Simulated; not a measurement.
According to DFT-r²SCAN with PAW potentials, BaS2 in the monoclinic phase (C2/c; Ba on 4e, S on 8f) relaxes to a = 9.353 Å, b = 4.785 Å, c = 9.073 Å, β = 118.3°. Against the elements it lies at -1.67 eV/atom, with no fitted shifts.

It is gapped at this level: 1.95 eV (indirect). Electrons at the band edge weigh 0.22, 0.59, 4.0 mₑ (principal values). The hole mass is 0.71, 2.1, 21 mₑ (principal values).

The bulk modulus is 37.2 GPa. Bader charges are Ba +1.50, S -0.75 e.

The workflow started from a Materials Project entry (that database holds measured and hypothetical structures alike); the Crystallography Open Database files this formula in space group No. 15, but the cells were not matched. Its standing as an ambient phase is unchecked. The cell was relaxed with r²SCAN under the symmetry of its start; whether a distortion lowers the energy is not shown. The references are the lowest solids computed at this level, not always the standard phases. Scalar-relativistic: spin–orbit coupling is off unless named, which matters more the heavier the elements.

Potentials: the later of the program's two PAW sets.
